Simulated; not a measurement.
Ti$_{2}$Cu (MoSi2 or CaC2 type, I4/mmm) at seven volumes, PBEsol in a plane-wave PAW code, shape and atoms relaxed at each. One row is withheld.

```json
[
 {"V (Å³/atom)": "13.503", "P (GPa)": "15.59"},
 {"V (Å³/atom)": "13.948", "P (GPa)": "9.60"},
 {"V (Å³/atom)": "14.393", "P (GPa)": "?"},
 {"V (Å³/atom)": "14.838", "P (GPa)": "0.00"},
 {"V (Å³/atom)": "15.283", "P (GPa)": "-3.80"},
 {"V (Å³/atom)": "15.728", "P (GPa)": "-7.07"},
 {"V (Å³/atom)": "16.174", "P (GPa)": "-9.86"}
]
```

Task: Fit the shown pressures and predict the withheld one.

Result: Third-order Birch–Murnaghan: P = (3/2)B₀(x^(7/2) − x^(5/2))[1 + (3/4)(B′ − 4)(x − 1)] with x = (V₀/V)^(2/3). Least squares on the six rows gives V₀ = 14.838 Å³/atom, B₀ = 136.5 GPa, B′ = 4.07. At V = 14.393, x = 1.0205 and P = 4.42 GPa. The run itself gave 4.44 GPa.

The first step of the workflow began from a Materials Project structure, measured or hypothetical; the Crystallography Open Database copy checked does not list it. Whether it is the stable phase at ambient conditions was not checked. Symmetry was held in the PBEsol relaxation; whether a distortion lowers the energy is not shown. No spin polarisation was allowed.

Potentials: the later of the program's two PAW sets.
